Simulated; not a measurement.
### Question
SrAg5 in space group P6/mmm (No. 191; Sr on 1a, Ag on 2c, Ag on 3g) is relaxed with the unnamed program at the PBE level (PAW). What lattice parameters of the conventional cell result?

### Answer
a = 5.754 Å, c = 4.670 Å.

The workflow started from a Materials Project entry (that database holds measured and hypothetical structures alike); the Crystallography Open Database files this formula in space group No. 191, but the cells were not matched. Whether it is the stable phase at ambient conditions was not checked. The cell was relaxed with PBE under the symmetry of its start; of distortions, only those at the zone centre were tested. The run is not spin-polarised. Axis ratios of metals converge slowly with the k-mesh, so a and c are less sure than the volume.

Potentials: the later of the program's two PAW sets.
